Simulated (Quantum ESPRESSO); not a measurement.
# PbBrF (P4/nmm) under strain

```xyz
6
Lattice="4.1851 0.0000 0.0000 0.0000 4.1851 0.0000 0.0000 0.0000 7.6623" Properties=species:S:1:pos:R:3 pbc="T T T"
Pb     0.0000     2.0925     6.1745
Pb     2.0925     0.0000     1.4878
Br     2.0925     0.0000     4.9564
Br     0.0000     2.0925     2.7059
F      2.0925     2.0925     0.0000
F      0.0000     0.0000     0.0000
```
The cell was made here from a computed Materials Project entry: atoms relaxed in the unchanged cell (PBE without dispersion, pw.x of a modified build of Quantum ESPRESSO, symmetry kept). The parent is PbBrF in P4/nmm; whether this form has been observed was not checked. Stability against distortions was not tested.

The last row's change in full: strained by +2 % along the unique axis and by -1 % across it, atoms relaxed (PBE, pw.x of Quantum ESPRESSO); the other rows go along the same path.

Method: field gradients by the PAW reconstruction of the field gradient on a scalar-relativistic PBE ground state (Quantum ESPRESSO, JTH datasets), 22.5 Ha, k-mesh 6×6×3 through Γ. Values are those of the named site's first atom. Cores are frozen. Against all-electron runs on small test molecules, this scheme's |Vzz| missed by −5 % on Br, −6 to +4 % (−29 % in KF) on F. Pb had no test against all-electron runs. Spin–orbit coupling is left out, a limit on Pb. Static lattice: thermal averaging is not included.

Unchanged cell: Vzz Pb (a.u.) = 0.742, Vzz Br (a.u.) = -0.636, Vzz F (a.u.) = 0.015.

Task: How do these values move along the path (axial strain (%): -2, +2)?

Result: 
```
axial strain (%)  Vzz Pb (a.u.)  Vzz Br (a.u.)  Vzz F (a.u.)
----------------  -------------  -------------  ------------
-2                        0.634         -0.578        -0.020
0                         0.742         -0.636         0.015
+2                        0.819         -0.679         0.048
```

As single numbers, gradients under 0.02 a.u. lie near what cutoff and mesh leave (some 0.003 a.u. in our sweeps); these rows share cutoff and mesh counts, so their differences are steadier.
